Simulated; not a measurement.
TeSe$_{2}$ in space group C2 (No. 5; Te on 2b, Se on 4c), DFT-PBE with PAW potentials, all energies at zero smearing, with the estimated change up to a 700 eV cutoff added, with one set of potentials and settings (totals compare only within such a set). Cell of 3 atoms (1 Te, 2 Se): -17918.148 eV.

| element | reference phase | E (eV/atom) |
|---|---|---|
| Te | P3_221, 3 atoms in the cell | -6979.9590 |
| Se | P3_121, 3 atoms in the cell | -5469.0798 |

Formation energy per atom, worked out: (-17918.148 − 1×(-6979.9590) − 2×(-5469.0798))/3 = -0.010 eV/atom (-1 kJ per mol of atoms), at 0 K, without zero-point energy or fitted corrections.

The workflow started from a Materials Project entry (that database holds measured and hypothetical structures alike); the Crystallography Open Database copy checked does not list it. Whether it is the stable phase at ambient conditions was not checked. The PBE relaxation kept the symmetry of its start; whether a distortion lowers the energy is not shown. A crystal of weakly bound chains computed without a dispersion correction: the cell and the soft elastic constants depend strongly on that. The references are the lowest solids computed at this level, not always the standard phases. Spin–orbit coupling is left out wherever it is not named.

Potentials: the later of the program's two PAW sets.
